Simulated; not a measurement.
HfC (zinc blende, F-43m), PBEsol (plane waves, PAW). The conduction-band minimum lies at W, with 6 equivalent valleys. Second derivatives d²E/dk² of the lowest band at one valley (eV·Å²), along Cartesian directions:

| direction | d²E/dk² |
|---|---|
| [100] | 19.05 |
| [010] | 2.464 |
| [001] | 19.05 |
| [110] | 10.75 |
| [101] | 19.05 |
| [011] | 10.75 |

Question: Find the principal effective masses, the density-of-states mass and the conductivity mass.

Answer: Off-diagonal terms follow from H_xy = H[110] − (H_xx + H_yy)/2, and m*/mₑ = 7.620 eV·Å² over each eigenvalue: 0.40, 0.40, 3.1. One valley's DOS mass (m₁m₂m₃)^(1/3) = 0.79, conductivity mass 3/(Σ 1/mᵢ) = 0.56 mₑ.

Question: What effective density of states Nc follows at 300 K for parabolic valleys?

Answer: Nc = 2.509e19 × 6 × (0.79)^(3/2) ≈ 1.1e20 cm⁻³.

Question: With the computed static dielectric constant 30.1 (mean of the diagonal), estimate a hydrogenic donor's binding energy and radius.

Answer: E = 13.606 eV × 0.56/30.1² ≈ 8.4 meV; a = 0.529 Å × ε/m* ≈ 28 Å. Semilocal masses tend to be too small when the gap is underestimated.

Question: With ε∞ = 22.4 and ω_LO = 648 cm⁻¹, what Fröhlich coupling constant follows?

Answer: α = (1/ε∞ − 1/ε0) √(m* × 13.606 eV/ħω_LO) = 0.11.

The start of the workflow was typed in or built on a structure type; neither database checked (COD, Materials Project) lists it. It is not the phase usual at ambient conditions (space group No. 225). Symmetry was held in the PBEsol relaxation; its stability against distortions is not shown here. The run is not spin-polarised. Spin–orbit coupling is left out wherever it is not named.

Potentials: the earlier of the program's two PAW sets. The files were generated under PBE; for other functionals the program regenerates the frozen cores, and for LDA and PBEsol the local potential too.
